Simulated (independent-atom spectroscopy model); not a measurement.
# Ion backscattering of Cs₂AgMoF₆

Material: Cs₂AgMoF₆, density 5.014 g/cm³ (from a DFT-relaxed cell). Simulated ion backscattering from a thin film (Rutherford cross sections with L'Ecuyer screening, mean atomic weights, no energy loss or resonances); ideal resolution, and atoms about as light as the ion give no peak.

Conditions: 1.5 MeV ⁴He ions, scattering angle 120°.

| energy (keV) | assignment | relative intensity | kinematic factor | cross section (b/sr) |
| --- | --- | --- | --- | --- |
| 789 | F | 7.7 | 0.5258 | 0.315 |
| 1323 | Mo | 29.3 | 0.8823 | 7.14 |
| 1342 | Ag | 36.6 | 0.8946 | 8.93 |
| 1370 | Cs | 100.0 | 0.9136 | 12.2 |
